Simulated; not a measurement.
MnGe$_{2}$N$_{4}$:
```
CELL_PARAMETERS angstrom
      3.01273     0.00000     0.00000
     -1.50636     2.60910     0.00000
      0.00000     0.00000    40.00000
ATOMIC_POSITIONS crystal
  N  0.33333 0.66667 0.41392
  Ge 0.66667 0.33333 0.42876
  N  0.66667 0.33333 0.47512
  Mn 0.00000 0.00000 0.50000
  N  0.33333 0.66667 0.52488
  Ge 0.33333 0.66667 0.57124
  N  0.66667 0.33333 0.58608
```
The run is spin-polarised; directions of the spins, atom by atom: 0 0 0 ↑ 0 0 0.
The layer is periodic in x and y and isolated along z.

In-plane strain on the r²SCAN+D4-relaxed layer, atoms relaxed; DFT-r²SCAN+D4 with PAW potentials. Band edges on the k-mesh, from the upper vacuum level. Strained cells keep their symmetry and size, so buckling under compression is not allowed; words on stability below refer to the unstrained layer.

```csv
strain x / y (%),ΔE (meV/atom),tension xx (N/m),tension yy (N/m),thickness (Å),VBM (eV),CBM (eV)
-2 / -2,15.9,-11.84,-11.84,6.98,-6.52,-5.37
-1 / 0,1.5,-4.38,-1.19,6.91,-6.44,-5.22
0 / 0,0.0,0.01,0.01,6.89,-6.46,-5.17
1 / 0,1.5,4.16,1.17,6.86,-6.42,-5.14
2 / 2,14.6,10.00,10.00,6.80,-6.41,-5.03
```

Space group P-3m1 (MA2Z4 (octahedral core, outer Z over the far inner Z)-type). The layer was typed in or built on a layer type; whether it exists free-standing was not checked. The cell was relaxed with r²SCAN+D4 under the symmetry of its start; its stability against distortions is not shown here. Spin order of the final state: ferromagnetic, chosen from 2 collinear starts compared on coarse meshes (ties went to the first, and starts can fall back to one state), not a proven ground state. Other orbital occupations within this spin state were not tried. No Hubbard U is applied. Spin–orbit coupling is left out wherever it is not named.

Potentials: the later of the program's two PAW sets.

Edges and masses are those of Kohn–Sham bands, whose gap is no quasiparticle gap.
